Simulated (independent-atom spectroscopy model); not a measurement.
Model calculation of the angle-resolved photoelectron peak ratio of a uniform film on a substrate, with effective attenuation lengths from TPP-2M inelastic mean free paths (nominal band gaps) corrected for elastic scattering by the single-scattering albedo, Dirac-Hartree-Slater cross sections, magic-angle geometry in the dipole approximation. Angles are from the surface normal. Film B₄C (2.29 g/cm³) on Al₂O₃ (3.95 g/cm³), photon energy 5414.7 eV, peaks B 1s (film) and Al 1s (substrate).

Attenuation lengths: 9.61 nm for the film peak in the film, 7.41 nm for the substrate peak in the film and 6.94 nm in the substrate.

Q: The model is R = R∞·[1 − exp(−d/(L_f cos θ))]/exp(−d/(L_s cos θ)), with L_f and L_s the lengths of the film and substrate peaks in the film, and R∞ = 0.05705 the ratio of the two bulk signals. How thick is the film?

| emission angle (°) | film/substrate ratio |
| --- | --- |
| 0 | 0.00264 |
| 10 | 0.00269 |
| 20 | 0.00282 |
| 30 | 0.00307 |
| 40 | 0.00349 |
| 45 | 0.00380 |
| 50 | 0.00420 |
| 55 | 0.00474 |

A: d = 0.43 nm. At normal emission 1 − exp(−d/L_f) = 0.0437 and exp(−d/L_s) = 0.944, which gives R ≈ 0.00264.
